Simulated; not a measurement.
Mg₂O in space group R-3m (No. 166; Mg on 6c, O on 3a), plane-wave PAW PBE+D3(BJ), all energies at zero smearing, with the estimated change up to a 700 eV cutoff added, with one set of potentials and settings (totals compare only within such a set). Cell of 3 atoms (2 Mg, 1 O): -4418.110 eV.

| element | reference phase | E (eV/atom) |
|---|---|---|
| Mg | P6_3/mmc, 2 atoms in the cell | -1924.0946 |
| O | C2/m, 4 atoms in the cell, spin-polarised | -565.0529 |

Formation energy per atom, worked out: (-4418.110 − 2×(-1924.0946) − 1×(-565.0529))/3 = -1.623 eV/atom (-157 kJ per mol of atoms), at 0 K, without zero-point energy or fitted corrections.

The start of the workflow was typed in or built on a structure type; neither database checked (COD, Materials Project) lists it. Whether it is the stable phase at ambient conditions was not checked. Symmetry was held in the PBE+D3(BJ) relaxation; whether a distortion lowers the energy is not shown. The volume moved by -17 % from the start of the relaxation. The references are the lowest solids computed at this level, not always the standard phases (solids in place of the gases).

Potentials: the earlier of the program's two PAW sets.
